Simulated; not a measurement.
**Electric field gradients in LiAu₄Se₄Cl₄O₁₂**

The cell is a Materials Project structure (computed, not necessarily an observed phase).

```yaml
crystal:
  lattice:
    - [4.76084, 0.00000, 0.00000]
    - [0.31641, 10.07456, 0.00000]
    - [1.17739, 1.79327, 10.85929]
  atoms:
    - { symbol: Li, position: [0.53621, 0.23738, 0.87089] }
    - { symbol: Se, position: [0.72858, 0.86095, 0.27167] }
    - { symbol: Se, position: [0.22557, 0.72487, 0.89915] }
    - { symbol: Se, position: [0.83655, 0.29050, 0.10798] }
    - { symbol: Se, position: [0.19152, 0.14188, 0.70412] }
    - { symbol: Au, position: [0.01496, 0.58553, 0.17851] }
    - { symbol: Au, position: [0.01656, 0.00842, 0.99586] }
    - { symbol: Au, position: [0.01467, 0.42423, 0.81922] }
    - { symbol: Au, position: [0.96196, 0.99341, 0.49675] }
    - { symbol: Cl, position: [0.42143, 0.46151, 0.68027] }
    - { symbol: Cl, position: [0.65815, 0.50177, 0.32493] }
    - { symbol: Cl, position: [0.21291, 0.19018, 0.43004] }
    - { symbol: Cl, position: [0.70617, 0.79906, 0.55835] }
    - { symbol: O, position: [0.68401, 0.95332, 0.12737] }
    - { symbol: O, position: [0.69667, 0.35204, 0.96990] }
    - { symbol: O, position: [0.02973, 0.76241, 0.24322] }
    - { symbol: O, position: [0.10659, 0.18247, 0.05858] }
    - { symbol: O, position: [0.09003, 0.40953, 0.11415] }
    - { symbol: O, position: [0.94480, 0.83611, 0.93303] }
    - { symbol: O, position: [0.32889, 0.65977, 0.04378] }
    - { symbol: O, position: [0.90693, 0.23626, 0.75579] }
    - { symbol: O, position: [0.91519, 0.98883, 0.31850] }
    - { symbol: O, position: [0.97600, 0.61679, 0.87027] }
    - { symbol: O, position: [0.31605, 0.07291, 0.84837] }
    - { symbol: O, position: [0.00764, 0.00361, 0.67692] }
```

Atoms are numbered from 1 in the order listed; like atoms form one site, named after its first atom.

Level of theory: DFT, PBE, plane waves and PAW, scalar-relativistic, 420 eV cutoff, Γ-centred 7×4×3 k-points, Fermi–Dirac smearing 0.05 eV.

Conventions: |V_zz| ≥ |V_yy| ≥ |V_xx|, η = (V_xx − V_yy)/V_zz, C_Q = eQV_zz/h. Directions are in the Cartesian axes of the cell vectors above, for the atom listed; none is given where the gradient is under 0.02 or η is above 0.95.

```
site  first atom                                                                      first shell  V_zz (10²¹ V/m²)     η  direction of V_zz (x, y, z)
  Li           1                           3 O at 1.94–2.06 Å; also 1 O at 2.76 Å, 1 Cl at 2.91 Å              0.21  0.99                            –
 Se2           2                                                               3 O at 1.74–1.76 Å             -29.7  0.11              0.80 0.29 -0.52
 Se3           3                                                               3 O at 1.73–1.77 Å             -30.6  0.13              0.69 0.23 -0.69
 Se4           4                                                               3 O at 1.74–1.76 Å             -29.9  0.14             -0.58 -0.20 0.79
 Se5           5                                                               3 O at 1.73–1.79 Å             -30.4  0.20              0.74 0.29 -0.61
 Au6           6                                               3 O at 2.03–2.06 Å, 1 Cl at 2.30 Å              9.03  0.93               0.03 0.95 0.32
 Au7           7                                           4 O at 2.03–2.08 Å; also 1 O at 3.29 Å              5.95  0.66             0.95 -0.14 -0.26
 Au8           8      3 O at 2.11–2.22 Å, 1 Cl at 2.34 Å; also 2 O at 3.30–3.35 Å, 1 Cl at 3.34 Å              6.50  0.69               0.24 0.90 0.37
 Au9           9                                          2 O at 2.02–2.05 Å, 2 Cl at 2.31–2.32 Å             11.88  0.78               0.19 0.21 0.96
Cl10          10                              1 Au at 2.34 Å; also 1 Li at 2.91 Å, 1 Au at 3.34 Å              24.2  0.14              0.80 0.03 -0.61
Cl11          11                                                                   1 Au at 2.30 Å              29.7  0.01              0.69 0.25 -0.68
Cl12          12                                              1 Au at 2.32 Å; also 1 Se at 2.98 Å              27.5  0.12              0.50 0.80 -0.35
Cl13          13                                              1 Au at 2.31 Å; also 1 Se at 3.12 Å              29.2  0.08              0.52 0.80 -0.30
 O14          14                                       1 Se at 1.74 Å, 1 Au at 2.06 Å, angle 123°             14.48  0.82             -0.19 -0.35 0.92
 O15          15                                   1 Se at 1.74 Å, 1 Li at 1.94 Å, 1 Au at 2.18 Å             12.77  0.65              0.18 -0.24 0.95
 O16          16                                       1 Se at 1.75 Å, 1 Au at 2.03 Å, angle 123°            -14.49  0.98                            –
 O17          17  1 Se at 1.76 Å, 1 Au at 2.06 Å, angle 121°; also 1 Li at 2.76 Å, 1 Au at 3.35 Å             14.45  0.98                            –
 O18          18                  1 Se at 1.74 Å, 1 Au at 2.03 Å, angle 125°; also 1 Au at 3.30 Å             14.98  0.95                            –
 O19          19                                       1 Se at 1.77 Å, 1 Au at 2.03 Å, angle 121°            -15.77  0.92             -0.03 -0.33 0.94
 O20          20                                       1 Se at 1.74 Å, 1 Au at 2.06 Å, angle 117°             13.50  0.88             -0.05 -0.26 0.96
 O21          21              1 Se at 1.73 Å, 1 Li at 2.06 Å, 1 Au at 2.22 Å; also 1 Au at 3.29 Å             13.26  0.81              -0.53 0.75 0.40
 O22          22                                       1 Se at 1.76 Å, 1 Au at 2.02 Å, angle 123°             14.60  0.98                            –
 O23          23                                       1 Se at 1.73 Å, 1 Au at 2.11 Å, angle 132°             15.36  0.85               0.48 0.85 0.23
 O24          24                                   1 Se at 1.79 Å, 1 Li at 2.05 Å, 1 Au at 2.08 Å             13.34  0.82              0.04 -0.25 0.97
 O25          25                                       1 Se at 1.75 Å, 1 Au at 2.05 Å, angle 117°             14.15  0.96                            –
```

At Se2, Se3, Se4 and Se5 V_zz stands upright on the plane through its three neighbours (within 11°) in each case. At Cl10, Cl11, Cl12 and Cl13 V_zz points along its bond to Au (within 4°) in each case.

The largest force is 0.3 eV/Å, so the atoms aren't at the calculated equilibrium and relaxing them would move these values. With no gap above 0.1 eV, as in a metal, the gradients can converge slowly in k. Spin–orbit coupling is left out, which by the program's warning shifts gradients at and beside heavy atoms such as Au by some per cent, and by up to a factor of two. With these PAW files V_zz is typically within 2 to 3 % of all-electron values, but misses above 10 % occur on Li. Where η is near 1 the sign of V_zz means little.

Run time: the run behind this (25 atoms in its input) took 14 min of wall time on 2 threads of Intel Xeon at 2.5 GHz (Skylake/Cascade Lake), with a peak memory of 2.6 GiB. The command was `dft run input.yaml --threads 2 --pin off --max-ram 5120MiB --backend cpu --events-out ev --progress --plain --runs-dir out`. The host was shared, so the time is rough. The program was a development build.
